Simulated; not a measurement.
A starting guess for Pd:

```xyz
1
Lattice="0.0000 1.9450 1.9450 1.9450 0.0000 1.9450 1.9450 1.9450 0.0000" Properties=species:S:1:pos:R:3 pbc="T T T"
Pd     0.0000     0.0000     0.0000
```

Question: What pressure does r²SCAN in a plane-wave PAW code find here?

Answer: 3.4 GPa.

Question: Cell and atoms are relaxed under the start's symmetry. What changes?

Answer: The volume grows by 1.8 % and the energy changes by -3 meV/atom; space group Fm-3m. Structure at the end of this first relaxation, on a 14×14×14 k-mesh:
```xyz
1
Lattice="0.0000 1.9564 1.9564 1.9564 0.0000 1.9564 1.9564 1.9564 0.0000" Properties=species:S:1:pos:R:3 pbc="T T T"
Pd     0.0000     0.0000     0.0000
```

Symmetry was held in the r²SCAN relaxation. No spin polarisation was allowed.

Potentials: the earlier of the program's two PAW sets. The files were generated under PBE; for other functionals the program regenerates the frozen cores, and for LDA and PBEsol the local potential too.
